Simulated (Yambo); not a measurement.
Input:

```
CELL_PARAMETERS angstrom
      3.38717     0.00000     0.00000
     -1.69358     2.93337     0.00000
      0.00000     0.00000    16.60000
ATOMIC_POSITIONS crystal
  Mo 0.00000 0.00000 0.00000
  Te 0.66667 0.33333 0.11108
  Te 0.66667 0.33333 0.88892
```

Workflow: norm-conserving PBE (stringent potentials; Quantum ESPRESSO, 107 Ry, no spin-orbit coupling), then G0W0 in Yambo (6×6×1 Γ-centred k mesh, bands 10 to 138 and a 8 Ry block in the screening, 138 bands in G with the Bruneval-Gonze terminator, plasmon pole fitted at 27.2 eV, slab-truncated Coulomb interaction, stochastic integration of W near q = 0).

Problem. Give the PBE and G0W0 gaps between the band edges found on this mesh, and say where the edges lie.

Solution. Edges: M → (0.167, 0.167). PBE: 1.11 eV; G0W0: 1.84 eV. The mesh misses an edge: along a dense path the PBE gap is 1.05 eV. Among the k points computed, the smallest G0W0 gap is 1.67 eV, K → (0.167, 0.167). Convergence of the G0W0 settings was not tested. Without spin-orbit coupling, band edges of such heavy elements can be off by tenths of an eV.

Geometry strained from the cell relaxed with PBEsol, atoms relaxed again.
